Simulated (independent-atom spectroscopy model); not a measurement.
# X-ray reflectivity of TiSi₂ / WSe₂ / PbS / SrTiO₃

Calculated: specular X-ray reflectivity by Parratt recursion with Névot-Croce roughness and Henke factors; no beam divergence or background; θ is the grazing angle of incidence, not 2θ. Photon energy 17479.3 eV; layers from the top.

```
 layer  density (g/cm³)  thickness (nm)  roughness of its top (nm)
 TiSi₂             3.82            31.1                       0.38
  WSe₂             9.04            2.04                       0.34
   PbS             7.11            9.96                       0.28
SrTiO₃             5.12       substrate                       0.45
```

```csv
θ (°),log₁₀ R
0.06,-0.01
0.07,-0.01
0.08,-0.01
0.09,-0.01
0.1,-0.01
0.11,-0.02
0.12,-0.03
0.13,-0.07
0.14,-0.82
0.15,-0.23
0.16,-0.51
0.17,-1.28
0.18,-0.80
0.19,-0.84
0.2,-1.31
0.21,-2.70
0.22,-2.14
0.23,-1.66
0.24,-1.54
0.25,-1.64
0.26,-2.08
0.27,-2.95
0.28,-2.11
0.29,-1.77
0.3,-1.78
0.31,-2.08
0.32,-2.82
0.33,-2.89
0.34,-2.35
0.35,-2.21
0.36,-2.30
0.37,-2.61
0.38,-3.29
0.39,-3.68
0.4,-2.82
0.41,-2.50
0.42,-2.46
0.43,-2.65
0.44,-3.15
0.45,-3.43
0.46,-2.89
0.47,-2.66
0.48,-2.69
0.49,-2.97
0.5,-3.59
0.51,-3.98
0.52,-3.35
0.53,-3.10
0.54,-3.08
0.55,-3.23
0.56,-3.63
0.57,-4.43
0.58,-3.82
0.59,-3.34
0.6,-3.19
0.61,-3.27
0.62,-3.61
0.63,-4.28
0.64,-3.98
0.65,-3.56
```

The reflectivity stays below one half from 0.16° on. Away from its ends the grid shows 10 minima deeper than 0.02 in log₁₀ R, and log₁₀ R is -3.6 at 0.65°.
